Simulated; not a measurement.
Consider the following.

Starting cell, hypothetical Zr (diamond):

```yaml
crystal:
  lattice:
    - [0.00000, 6.27825, 6.27825]
    - [3.13913, 3.13913, 6.27825]
    - [3.13913, 3.13913, 0.00000]
  atoms:
    - { symbol: Zr, position: [0.00000, 0.25000, 0.25000] }
    - { symbol: Zr, position: [0.50000, 0.25000, 0.25000] }
    - { symbol: Zr, position: [0.00000, 0.00000, 0.00000] }
    - { symbol: Zr, position: [0.50000, 0.00000, 0.00000] }
```

A phonon eigenvector at X = (0.5, 0.5, 0.0) is frozen into this cell: atom i moves by Q times the vector below, so Q is the largest atomic displacement, in Å. The cell is held. It is one choice among 2 degenerate patterns. (q is in reciprocal vectors of the primitive cell; the cell shown is doubled to hold the pattern.)

```tsv
atom	x	y	z
Zr1	0.000	1.000	0.000
Zr2	0.000	-1.000	0.000
Zr3	1.000	0.000	0.000
Zr4	-1.000	0.000	0.000
```

Computed with PBE (plane waves to 420 eV, PAW, scalar-relativistic). k mesh 13×13×13 (Γ-centred), Fermi-Dirac smearing 0.05 eV. The energy includes the smearing's −TS. With partly filled bands, energies and forces of such displacements shift with the k mesh and the smearing. Zr is run without spin polarisation. Zr was placed on the diamond prototype; in this space group it isn't among the measured cells at hand, so it is a hypothetical phase, unless it forms under other conditions; Zr is hcp (space group No. 194) at ambient conditions and bcc (No. 229) at high temperature. Zr was relaxed with its symmetry unable to fall. ΔE is measured from the undisplaced structure.

The scan covers Q from -0.660 to 0.660 Å in 13 points.

Task: Which space group does the distorted structure have?

Result: P4_12_12 (No. 92), lowered from Fd-3m.

Task: What is the energy change at Q = 0.660 Å?

Result: -4004 meV/cell.

Task: What harmonic wavenumber does the curvature at Q = 0 give?

Result: 152i cm⁻¹.

(For displaced atoms, the force is minus the slope of the energy, and its curvature is a force constant, which sets phonon frequencies.)
